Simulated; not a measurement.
## Calculated with an electronic-structure code: TePt2Se2, settings compared

The input file (plane waves):

```yaml
crystal:
  lattice:
    - [3.83618, 0.0, 0.0]
    - [-1.91809, 3.322234, 0.0]
    - [-1.91809, 1.107411, 8.907063]
  atoms:
    - { symbol: Pt, position: [0.39806, 0.60194, 0.19418] }
    - { symbol: Pt, position: [0.60194, 0.39806, 0.80582] }
    - { symbol: Se, position: [0.2116, 0.7884, 0.6348] }
    - { symbol: Se, position: [0.7884, 0.2116, 0.3652] }
    - { symbol: Te, position: [0.0, 0.0, 0.0] }
  symmetry: { tolerance: 0.0003 }
kpoints:
  mp_grid: { grid: [6, 6, 6], shift: [0, 0, 0] }
magnetization:
  spin_polarized: false
scf:
  occupations: { method: fermi_dirac, width: 0.041 }
hamiltonian:
  pseudopotentials: { kind: paw }
  xc: pbe
basis:
  ecutwfc: 420
output:
  forces: true
  stress: true
  eigenvalues: true
  write_density: true
  write_potential: true
  elf: true
  volumetric_format: npy
```

Launch command:

```bash
dft run input.yaml --threads 1 --pin off --max-ram 2560MiB --backend cpu --events-out ev --progress --plain --runs-dir out
```

Origin of the cell: a known structure type with other elements, at an estimated volume, so it need not be a known compound.

Output of this run (shortened):

```
Warning: crystal.lattice misses the space group found at crystal.symmetry.tolerance 3.0e-4 in a digit that the deck types, which is why this is a warning: making the lattice exact moves one o […]
Pseudopotentials: kind: paw
Pseudopotential: Pt, paw, valence charge 18, recommended cutoff 420 eV (normal), Pt.paw
Pseudopotential: Se, paw, valence charge 16, recommended cutoff 420 eV (normal), Se.paw
Pseudopotential: Te, paw, valence charge 16, recommended cutoff 420 eV (normal), Te.paw
Functional definition: PBE
  exchange = pbe_x(kappa = kappa, mu = beta*pi^2/3)
  correlation = pbe_c(beta = beta)
Crystal: 5 atoms, lattice volume = 113.518 Å³
Basis set: ecut = 420 eV, 2201 PW (Γ), exchange–correlation on 54×54×128 points (8 copies of the dense FFT grid, shifted against one another)
Bands: 51, of which v1, the nominal top of the filled ones, is band 42 counted from 1 (41 counted from 0)
Symmetry: 12 space group operations
[… 8 lines left out …]
Initial density: superposition of atomic densities (neutral atoms: chi_scale 0, normalization atom), corrected by the library's trained network
Functional: x = pbe(κ = 0.804, μ = 0.219515), c = pbe(β = 0.066725)
SCF iter   1: F=—  HF=-42964.713941 eV  Δρ=2.19e-3  dr2=6.20e-3  defer=4
SCF iter   2: F=—  HF=-42964.714899 eV  Δρ=8.05e-4  dr2=1.53e-3  defer=87
SCF iter   3: F=—  HF=-42964.714673 eV  Δρ=4.72e-4  dr2=3.61e-4  defer=87
SCF iter   4: F=—  HF=-42964.714585 eV  Δρ=1.27e-4  dr2=2.82e-5  defer=87
SCF iter   5: F=—  HF=-42964.714580 eV  Δρ=3.70e-5  dr2=1.64e-6  defer=87
SCF iter   6: F=-42964.714580 eV  HF=-42964.714580 eV  Δρ=5.32e-6  dr2=2.57e-8
SCF 1 converged in 6 iterations: F = -42964.714580 eV  dr2 = 2.57e-8
SCF converged after 6 iterations
Free energy (F): -42964.714580 eV
Harris-Foulkes:  -42964.714580 eV  (|F-HF|=9.31e-9)
Internal energy: -42964.696449 eV  (E = F + TS)
E sigma→0 (E₀):  -42964.705514 eV
Entropy (-TS):   -0.018131 eV (-3.626 meV/atom)
Fermi energy:    12.244658 eV
--- Per-component energies (eV) ---
  E_band       = -1501.440768
  E_kinetic    = 1684.882020
  E_local      = -9913.844318  (includes V_loc(G=0)·N_el)
  E_nonlocal   = -1097.171335
  E_hartree    = 4625.532768
  E_xc         = -851.614295
  E_vxc        = -900.026178  (∫ρ·V_xc dr)
  E_paw        = -27396.902742  (= ΣΔE_a)
  E_vpaw       = -526.349763  (= ΣTr[D̂ρ^β])
  E_aug_tail   = -0.001025  (compensation charges beyond the density's cutoff)
  E_ewald      = -10015.577522
  E_smearing   = -0.018131  (= −TS)
  Σ components = -42964.714580   (vs F -42964.714580, Δ=0.00e0)
--- Forces (eV/Å), atoms counted from 1 ---
  atom   1  Pt    -0.000000    -0.000000     1.222087
  atom   2  Pt    -0.000000     0.000000    -1.222087
  atom   3  Se     0.000000    -0.000000     1.268907
  atom   4  Se     0.000000     0.000000    -1.268907
  atom   5  Te     0.000000     0.000000     0.000000
  max |Σ_I F_I| component: 2.22e-16 eV/Å
--- Stress (GPa, compression-positive) ---
       -5.743962       0.000000       0.000000
       -0.000000      -5.743962       0.000000
        0.000000       0.000000     -10.053039
  P = ⅓ Tr σ = -7.1803 GPa (-71.803 kbar)
```

The same input was run again with these changes:

1. `scf.mixing.preconditioner` default → kerker_dos
2. `accuracy` default → high
3. `hamiltonian.dispersion` default → d3bjatm; `scf.algorithm` default → density_mixing; `crystal.symmetry` { tolerance: 0.0003 } → { detect: false }
4. `basis.ecutwfc` 420 → "120 eV"; `scf.max_iter` default → 80

```tsv
run	end	SCF iterations	P (GPa)	max force component (eV/Å)	moment (μB)	ΔE(σ→0) (meV/atom)
base	converged	6	-7.18	1.269	–	0
1	converged	8	-7.18	1.269	–	0.00
2	converged	8	-7.18	1.269	–	0.00
3	converged	6	-10.16	1.277	–	–
4	converged	10	4.86	6.374	–	100374.72
```

Energies are compared only where functional, datasets, charge and starting cell are the same.

Not properties of the system: run 4 (a cutoff far too low).

Caveats of the base run: no moments, though an odd count or open d shells may carry them; no spin-orbit coupling, though heavy elements are present; the k mesh is coarse if the cell is a metal.

Run 4: the cutoff lies below the datasets' advice.

The base run ran for 10 s on 1 thread of Arm Neoverse V2, with other jobs on the host, peak memory 0.45 GiB, from the program's own first density.
